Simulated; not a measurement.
In the unnamed program at the PBE level (PAW), Sn₃O₄ in the orthorhombic phase (Pbam; Sn on 4h, Sn on 2c, O on 4g, O on 4h) relaxes to a = 8.462 Å, b = 8.846 Å, c = 3.284 Å. Sn on 4h has 3 nearest neighbours from 2.18 Å (trigonal pyramidal); Sn on 2c has 6 nearest neighbours from 2.09 Å (octahedral); O on 4g has 3 nearest neighbours from 2.09 Å (trigonal pyramidal); O on 4h has 3 nearest neighbours from 2.14 Å (trigonal pyramidal). Its formation energy from the elements is -1.34 eV/atom, with no fitted shifts.

It is gapped at this level: 1.04 eV (indirect). Electrons at the band edge weigh 0.39, 0.61, 0.80 mₑ (principal values). The hole mass is 0.49, 0.77, 12 mₑ (principal values).

The start of the workflow was typed in or built on a structure type; neither database checked (COD, Materials Project) lists it. Its standing as an ambient phase is unchecked. The cell was relaxed with PBE under the symmetry of its start; whether a distortion lowers the energy is not shown. The volume moved by 42 % from the start of the relaxation. The references are the lowest solids computed at this level, not always the standard phases (solids in place of the gases). Spin–orbit coupling is left out wherever it is not named.

Potentials: the earlier of the program's two PAW sets.
